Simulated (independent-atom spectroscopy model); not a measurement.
## Ho₆GaNi₂: ion backscattering

Material: Ho₆GaNi₂, density 9.119 g/cm³ (from a DFT-relaxed cell). Simulated ion backscattering from a thin film (Rutherford cross sections with L'Ecuyer screening, mean atomic weights, no energy loss or resonances); ideal resolution, and atoms about as light as the ion give no peak.

Conditions: 2 MeV ⁷Li ions, scattering angle 165°.

| energy (keV) | assignment | relative intensity | kinematic factor | cross section (b/sr) |
| --- | --- | --- | --- | --- |
| 1247 | Ni | 5.8 | 0.6236 | 2.28 |
| 1345 | Ga | 3.6 | 0.6723 | 2.82 |
| 1692 | Ho | 100.0 | 0.8459 | 13.2 |

Question: How do the shares of the listed intensity compare with the atomic fractions?

Answer: Ho: 91.5 % of the intensity, 66.7 % of the atoms; Ni: 5.3 % of the intensity, 22.2 % of the atoms; Ga: 3.3 % of the intensity, 11.1 % of the atoms. The Rutherford cross section grows roughly as Z².
